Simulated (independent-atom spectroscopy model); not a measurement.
## Nd₂Fe₂₀Si₂C: electron backscattering and penetration

Material: Nd₂Fe₂₀Si₂C, density 7.513 g/cm³ (from a DFT-relaxed cell). Monte Carlo simulation with 6000 electron tracks, free-atom Dirac elastic cross sections and the Joy-Luo stopping power; no straggling, secondaries or channelling.

Input settings:

```yaml
task: "sem"
elements: ["Nd", "Fe", "Si", "C"]
counts: [2, 20, 2, 1]
density: 7.513   # g/cm^3
beam_energy: [3, 7, 30]   # keV
tilt: 45   # deg
```

Beam tilt 45° from the normal.

```tsv
beam (keV)	backscatter coefficient	mean exit energy / beam energy	depth holding 99 % of tracks (nm)	median deposition depth (nm)	radius holding 90 % of exits (nm)
3	0.39	0.71	55	15	33
7	0.41	0.73	200	56	120
30	0.42	0.75	2300	640	1400
```

Run: 1.1 s of CPU time on 1 thread of Intel(R) Xeon(R) Processor @ 2.60GHz (shared host), peak memory 0.87 GiB.
